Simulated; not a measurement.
Here is the system:

SnAu:
```xyz
4
Lattice="4.3586 0.0000 0.0000 -2.1793 3.7747 0.0000 0.0000 0.0000 5.6000" Properties=species:S:1:pos:R:3 pbc="T T T"
Sn     2.1793     1.2582     4.2000
Sn     0.0000     2.5165     1.4000
Au     0.0000     0.0000     2.8000
Au     0.0000     0.0000     0.0000
```

This is the r²SCAN-relaxed structure.

Question: All from r²SCAN in a plane-wave PAW code, unless another level is named. Give the density of states at the Fermi level.

Answer: 0.32 states/eV per atom (mean over ±0.08 eV).

Question: Next, the formation energy from the elements (no fitted shifts)?

Answer: -0.13 eV/atom.

Space group P6_3/mmc (NiAs type). The first step of the workflow began from a Materials Project structure, measured or hypothetical; the Crystallography Open Database files this formula in space group No. 194, but the cells were not matched. Its standing as an ambient phase is unchecked. The r²SCAN relaxation kept the symmetry of its start; its stability against distortions is not shown here. The references are the lowest solids computed at this level, not always the standard phases. Spin–orbit coupling is left out wherever it is not named.

Potentials: the later of the program's two PAW sets.
